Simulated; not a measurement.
A run. Input:

Input:
```yaml
crystal:
  lattice:
    - [4.0928356607, 0.0, 0.0]
    - [0.0, 4.0928356607, 0.0]
    - [0.0, 0.0, 8.7934804546]
  atoms:
    - { symbol: Zr, position: [0.5, 0.0, 0.2635323406] }
    - { symbol: Zr, position: [0.0, 0.5, 0.7364676594] }
    - { symbol: Sn, position: [0.0, 0.0, 0.0] }
    - { symbol: Sn, position: [0.5, 0.5, 0.0] }
    - { symbol: Te, position: [0.5, 0.0, 0.6197786964] }
    - { symbol: Te, position: [0.0, 0.5, 0.3802213036] }
kpoints:
  mp_grid: { grid: [10, 10, 5] }
  band_path:
    path:
      - [[0.0, 0.0, 0.0], [0.0, 0.5, 0.0], [0.5, 0.5, 0.0], [0.0, 0.0, 0.0], [0.0, 0.0, 0.5], [0.0, 0.5, 0.5], [0.5, 0.5, 0.5], [0.0, 0.0, 0.5]]  # Γ-X-M-Γ-Z-R-A-Z
      - [[0.0, 0.5, 0.0], [0.0, 0.5, 0.5]]  # X-R
      - [[0.5, 0.5, 0.0], [0.5, 0.5, 0.5]]  # M-A
    npoints: 12
hamiltonian:
  xc: r2scan
  pseudopotentials: { kind: paw }
scf:
  n_extra_bands: 12
  convergence: { dr2_threshold: 0.0000000001 }
  occupations: { method: gaussian, width: 0.05 }
checkpoint: { write: metal.run }
output:
  forces: true
  stress: true
  eigenvalues: true
  cutoff_correction: 700 eV
  dos:
    e_range: [-15.0, 12.0]
    de: 0.05
    nscf_kmesh: { grid: [15, 15, 7] }
    projected: { site_lists: { cell: [Sn, Te, Zr] } }
```

Output (shortened):

```
Pseudopotential: Zr, paw, valence charge 12
Pseudopotential: Sn, paw, valence charge 14
Pseudopotential: Te, paw, valence charge 16
Functional definition: r2SCAN
Crystal: 6 atoms, lattice volume = 147.302 Å³
Basis set: ecut = 500 eV, 3801 PW (Γ), exchange–correlation on 120×120×288 points (64 copies of the dense FFT grid, shifted against one another)
Bands: 54, of which v1, the nominal top of the filled ones, is band 42 counted from 1 (41 counted from 0)
Symmetry: 16 space group operations
Space group: P4/nmm (ITA 129), of the structure as read, at distance tolerance 5.3e-5 Å
k-points: 63 of 500
SCF iter   1: F=—  HF=-34461.563154 eV  |F-HF|=—  |Δ(HF+E_count)|=         —  Δρ=7.56e-3  dr2=1.39e-1  dr2_τ=2.01e-2  ethr=1.77e-3  ⟨swp⟩=6.7  Hψ=13584  notcnv=0  defer=12
preconditioner: auto → Resta (q_TF=auto, 2.484 Å⁻¹)
SCF iter   2: F=—  HF=-34461.675530 eV  |F-HF|=—  |Δ(HF+E_count)|=   1.12e-1  Δρ=3.81e-3  dr2=1.81e-2  dr2_τ=2.42e-3  ethr=1.65e-4  ⟨swp⟩=2.9  Hψ=5720  notcnv=0  defer=289
preconditioner: auto → Kerker (q_TF=auto, 2.484 Å⁻¹)
SCF iter   3: F=—  HF=-34461.680751 eV  |F-HF|=—  |Δ(HF+E_count)|=   5.22e-3  Δρ=1.42e-3  dr2=1.88e-3  dr2_τ=8.83e-5  ethr=2.16e-5  ⟨swp⟩=2.0  Hψ=6225  notcnv=0  defer=289
SCF iter   4: F=—  HF=-34461.681993 eV  |F-HF|=—  |Δ(HF+E_count)|=   1.24e-3  Δρ=3.27e-4  dr2=1.86e-4  dr2_τ=1.01e-5  ethr=2.24e-6  ⟨swp⟩=2.0  Hψ=4753  notcnv=0  defer=289
SCF iter   5: F=—  HF=-34461.682117 eV  |F-HF|=—  |Δ(HF+E_count)|=   1.24e-4  Δρ=1.10e-4  dr2=1.90e-5  dr2_τ=4.27e-7  ethr=2.22e-7  ⟨swp⟩=2.0  Hψ=4025  notcnv=0  defer=289
SCF iter   6: F=—  HF=-34461.682143 eV  |F-HF|=—  |Δ(HF+E_count)|=   2.62e-5  Δρ=2.97e-5  dr2=1.74e-6  dr2_τ=4.81e-8  ethr=2.26e-8  ⟨swp⟩=2.0  Hψ=3996  notcnv=0  defer=289
SCF iter   7: F=—  HF=-34461.682141 eV  |F-HF|=—  |Δ(HF+E_count)|=   2.04e-6  Δρ=9.73e-6  dr2=2.38e-7  dr2_τ=2.99e-9  ethr=2.07e-9  ⟨swp⟩=2.2  Hψ=5761  notcnv=0  defer=289
SCF iter   8: F=—  HF=-34461.682141 eV  |F-HF|=—  |Δ(HF+E_count)|=   4.46e-8  Δρ=2.72e-6  dr2=1.44e-8  dr2_τ=7.75e-10  ethr=2.83e-10  ⟨swp⟩=2.0  Hψ=4628  notcnv=0  defer=289
SCF iter  10: F=-34461.682141 eV  HF=-34461.682141 eV  |F-HF|=6.55e-11  |Δ(HF+E_count)|=   1.03e-9  Δρ=2.42e-7  dr2=9.92e-11  dr2_τ=3.04e-12  ethr=1.00e-12  ⟨swp⟩=11.7  Hψ=16750  notcnv=0
SCF 1 converged in 10 iterations: F = -34461.682141 eV  dr2 = 9.92e-11
NSCF: frozen V_eff on 111 k-points
NSCF: frozen V_eff on 144 k-points
SCF converged after 10 iterations
Free energy (F): -34461.682141 eV
Harris-Foulkes:  -34461.682141 eV  (|F-HF|=6.55e-11)
Internal energy: -34461.680251 eV  (E = F + TS)
E sigma→0 (E₀):  -34461.681196 eV
Entropy (-TS):   -0.001890 eV (-0.315 meV/atom)
Estimated correction to a cutoff of 700 eV: -0.007501 eV
Fermi energy:    13.430390 eV
--- Per-component energies (eV) ---
  E_band       = -782.092002
  E_kinetic    = 1401.660422
  E_local      = -4845.014754  (includes V_loc(G=0)·N_el)
  E_nonlocal   = -525.567097
  E_hartree    = 2836.929670
  E_xc         = -1292.670784
  E_vxc        = -855.990879  (∫ρ·V_xc dr)
  E_paw        = -23639.265439  (= ΣΔE_a)
  E_vpaw       = -1682.116746  (= ΣTr[D̂ρ^β])
  E_aug_tail   = -0.000055  (compensation charges beyond the density's cutoff)
  E_vtau       = 51.077857  (kinetic-family band-sum trace: ∫τ·v_τ [+ j·A + Jᵃ·Aᵃ] dr)
  E_ewald      = -8399.463081
  E_core_change = 1.710867  (= ΣΔE_core)
  E_smearing   = -0.001890  (= −TS)
  E_closure    =  0.000000  (closes the sum)
  Σ components = -34461.682141   (vs F -34461.682141, Δ=0.00e0)
  [band-id]    e_kinetic+e_local+e_nonlocal+2·e_hartree+e_vxc+e_vpaw+e_augmentation_tail+e_vtau = -782.091911   (vs E_band -782.092002, Δ=9.04e-5)
--- Forces (eV/Å), atoms counted from 1 ---
  atom   1  Zr     0.00000000     0.00000000     0.00019780
  atom   2  Zr     0.00000000     0.00000000    -0.00019780
  atom   3  Sn     0.00000000     0.00000000     0.00000000
  atom   4  Sn     0.00000000     0.00000000     0.00000000
  atom   5  Te     0.00000000     0.00000000    -0.00047809
  atom   6  Te     0.00000000     0.00000000     0.00047809
  max |Σ_I F_I| component: 0.0 eV/Å
--- Stress (GPa, compression-positive) ---
       -0.001297       0.000000       0.000000
        0.000000      -0.001297       0.000000
        0.000000       0.000000       0.001700
  P = ⅓ Tr σ = -0.0003 GPa (-0.003 kbar)
--- Band table (eV; the first three rows and the last of 63) ---
  k-point 0: bands = ["-38.2601", "-38.2598", "-24.8106", "-24.8002", "-24.7949", "-24.7892", "-24.7845", "-24.7845", "-24.7824", "-24.7752", "-24.7738", "-24.7738", "-15.5989", "-15.5989", "-15.5983", "-15.5983", "-15.5429", "-15.5268", "-9.3104", "-9.0816", …
  k-point 1: bands = ["-38.2601", "-38.2599", "-24.8106", "-24.8002", "-24.7949", "-24.7892", "-24.7845", "-24.7845", "-24.7824", "-24.7752", "-24.7738", "-24.7738", "-15.5995", "-15.5995", "-15.5977", "-15.5977", "-15.5418", "-15.5279", "-9.3104", "-9.0817", …
  k-point 2: bands = ["-38.2600", "-38.2599", "-24.8106", "-24.8002", "-24.7949", "-24.7892", "-24.7845", "-24.7845", "-24.7824", "-24.7752", "-24.7738", "-24.7738", "-15.6000", "-15.6000", "-15.5971", "-15.5971", "-15.5396", "-15.5301", "-9.3104", "-9.0817", …
  k-point 62: bands = ["-38.2560", "-38.2560", "-24.8069", "-24.8069", "-24.7867", "-24.7867", "-24.7866", "-24.7866", "-24.7766", "-24.7766", "-24.7735", "-24.7735", "-15.6428", "-15.6428", "-15.6412", "-15.6412", "-15.5234", "-15.5234", "-9.0782", …
```

Cost: roughly 2.7 core-minutes on shared cores.

The first step of the workflow began from a Materials Project structure, measured or hypothetical; the Crystallography Open Database copy checked does not list it. Its standing as an ambient phase is unchecked. The cell was relaxed with r²SCAN under the symmetry of its start; whether a distortion lowers the energy is not shown. The run is not spin-polarised. Scalar-relativistic: spin–orbit coupling is off unless named, which matters more the heavier the elements.

Potentials: the later of the program's two PAW sets.

The program is a plane-wave DFT code.
